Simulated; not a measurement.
Polymorphs of ZrO2, each relaxed with the unnamed program at the LDA level (PAW):

A: P4_2/nmc
a = b = 3.558 Å, c = 5.111 Å, α = β = γ = 90.00°

```
atom  site  symmetry       x       y       z
----  ----  --------  ------  ------  ------
Zr      2a      -4m2  0.0000  0.0000  0.0000
O       4d      2mm.  0.0000  0.5000  0.2071
```

B: Pnma
a = 10.206 Å, b = 3.427 Å, c = 3.766 Å, α = β = γ = 90.00°

```csv
atom,site,symmetry,x,y,z
Zr,4c,.m.,0.1189,0.2500,0.2495
O,4c,.m.,0.2165,0.7500,0.4048
O,4c,.m.,0.0256,0.2500,0.7599
```

Task: Order them by energy per atom at 0 K (lowest first) at the level LDA.

Result: A (+0 meV/atom), B (+7 meV/atom)

Task: Give each one's gap.

Result: A 3.98 eV; B 3.39 eV.

Not the usual ambient phase: A; B. All cells were relaxed under the symmetry of their starts (and spin orders); stability against distortions was not tested throughout. Rows with no word on spin ran without spin polarisation. Spin–orbit coupling is left out wherever it is not named.

Energies hold the estimated change up to a 700 eV cutoff; steps of a few meV lie near the error of the meshes.

Potentials: the later of the program's two PAW sets.
